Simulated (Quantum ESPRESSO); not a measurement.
Quadrupole interaction in LuVO₄

```
CELL_PARAMETERS angstrom
     -3.48719     3.48719     3.10428
      3.48719    -3.48719     3.10428
      3.48719     3.48719    -3.10428
ATOMIC_POSITIONS crystal
  Lu 0.75000 0.25000 0.50000
  Lu 0.00000 0.00000 0.00000
  V  0.50000 0.50000 0.00000
  V  0.25000 0.75000 0.50000
  O  0.07258 0.76081 0.68823
  O  0.51081 0.32258 0.18823
  O  0.07258 0.38435 0.31177
  O  0.13435 0.32258 0.81177
  O  0.67742 0.86565 0.18823
  O  0.23919 0.92742 0.31177
  O  0.67742 0.48919 0.81177
  O  0.61565 0.92742 0.68823
```
The cell comes from the Materials Project (a computed structure). It is LuVO4 in I4₁/amd; whether this form has been observed was not checked. Stability against distortions was not tested. Forces on the atoms reach 0.38 eV/Å at this level. The run has no spin polarisation.

Principal values are ordered |Vxx| ≤ |Vyy| ≤ |Vzz|, η = (Vxx − Vyy)/Vzz, and C_Q = eQVzz/h is given by its size. Cores are frozen. Against all-electron runs on small test molecules, this scheme's |Vzz| missed by −2 to +6 % on O. Lu, V had no test against all-electron runs. Spin–orbit coupling is left out, a limit on Lu. Where η passes 0.9 the sign of Vzz means little.

Quadrupole moments taken as inputs (sizes, barn, from the tables of PySCF and pymatgen): ¹⁷⁵Lu 3.49, ⁵¹V 0.052, ¹⁷O 0.0256.

Q: What do the calculations give at each independent site (field gradients by a PBE PAW density (pw.x of a modified build of Quantum ESPRESSO, JTH datasets) with the all-electron reconstruction of Petrilli and co-workers, 22.5 Ha, k-mesh 5×5×5 through Γ)?

A: 
```
site                            site symmetry  Vzz (a.u.)   η_Q   ∣C_Q∣ (MHz)
------------------------------  -------------  ----------  ----  ------------
Lu (atoms 1, 2)                          -4m2       1.725  0.00  1410 (¹⁷⁵Lu)
V (atoms 3, 4)                           -4m2      -0.420  0.00    5.13 (⁵¹V)
O (atoms 5, 6, 7, 8, 9, 10, …)              m      -0.187  0.92    1.12 (¹⁷O)
```
